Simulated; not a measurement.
A starting guess for RuPtN₂:

```
CELL_PARAMETERS angstrom
      1.41359     0.81614     5.94490
     -1.41359     0.81614     5.94490
      0.00000    -1.63228     5.94490
ATOMIC_POSITIONS crystal
  Ru 0.50000 0.50000 0.50000
  Pt 0.00000 0.00000 0.00000
  N  0.88776 0.88776 0.88776
  N  0.11224 0.11224 0.11224
```

Spin-polarised; directions of the starting spins, atom by atom: ↑ 0 0 0.

Q: What pressure and largest force component does plane-wave PAW PBEsol find here?

A: 41.3 GPa and 5.12 eV/Å.

Q: Cell and atoms are relaxed under the start's symmetry. What changes?

A: The volume grows by 5.4 % and the energy changes by -332 meV/atom; space group R-3m. Structure at the end of this first relaxation, on a coarse k-mesh:
```
CELL_PARAMETERS angstrom
      1.39917     0.80781     6.39431
     -1.39917     0.80781     6.39431
      0.00000    -1.61562     6.39431
ATOMIC_POSITIONS crystal
  Ru 0.50000 0.50000 0.50000
  Pt 0.00000 0.00000 0.00000
  N  0.89845 0.89845 0.89845
  N  0.10155 0.10155 0.10155
```

The start of the workflow was typed in or built on a structure type; neither database checked (COD, Materials Project) lists it. Its standing as an ambient phase is unchecked. Symmetry was held in the PBEsol relaxation; whether a distortion lowers the energy is not shown. This relaxation began with 2 μB on Ru and ended with a small moment of 0.18 μB per cell; that this is the lowest magnetic state is not shown. Its formation energy is positive at this level, so the cell may be metastable or incomplete. Spin–orbit coupling is left out wherever it is not named.

Potentials: the later of the program's two PAW sets.
